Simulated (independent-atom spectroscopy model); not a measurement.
# Li₁₅Mn₂O₁₂: X-ray fluorescence

Material: Li₁₅Mn₂O₁₂, density 2.677 g/cm³ (from a DFT-relaxed cell). Calculated with the Sherman equation for a thick sample under monochromatic light: primary fluorescence only, ideal detector. Only a fixed set of main lines is modelled (Kα, Kβ; from Sc Lℓ, Lη, Lα, Lβ1-4,6,15, Lγ1-3; from Gd Mα and Mβ, which are rough), and Siegbahn partners within 80 eV are merged at their weighted mean. Lines under 1 keV or 0.3 % are left out.

Conditions: 30 keV photons, incidence 45°, take-off 45° from the surface.

```
energy (keV)  assignment  relative intensity  depth (μm)
       5.895    Mn Kα1,2               100.0          71
       6.490    Mn Kβ1,3                17.3          92
```

The depth is the 1/e sampling depth of each line in this geometry.

No peak is listed for Li, O: its lines are not excited, lie outside the range or fall under the cut.
